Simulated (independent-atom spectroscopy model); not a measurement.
## Angle-resolved photoemission from 2.4 nm ZrN on Si

Calculated: angle-resolved photoelectron peak ratio of a uniform film on a substrate, with effective attenuation lengths from TPP-2M inelastic mean free paths (nominal band gaps) corrected for elastic scattering by the single-scattering albedo, Dirac-Hartree-Slater cross sections, magic-angle geometry in the dipole approximation. Angles are from the surface normal. Film ZrN (6.51 g/cm³) on Si (2.33 g/cm³), photon energy 5414.7 eV, peaks Zr 2p3/2 (film) and Si 1s (substrate).

Attenuation lengths: 4.14 nm for the film peak in the film, 4.57 nm for the substrate peak in the film and 6.42 nm in the substrate.

The ratio is R = R∞·[1 − exp(−d/(L_f cos θ))]/exp(−d/(L_s cos θ)), with L_f and L_s the first two lengths and R∞ = 1.272 the ratio of the bulk signals, which holds the third.

| emission angle (°) | film/substrate ratio |
| --- | --- |
| 0 | 0.946 |
| 10 | 0.965 |
| 20 | 1.02 |
| 30 | 1.14 |
| 40 | 1.34 |
| 45 | 1.50 |
| 50 | 1.71 |
| 55 | 2.02 |
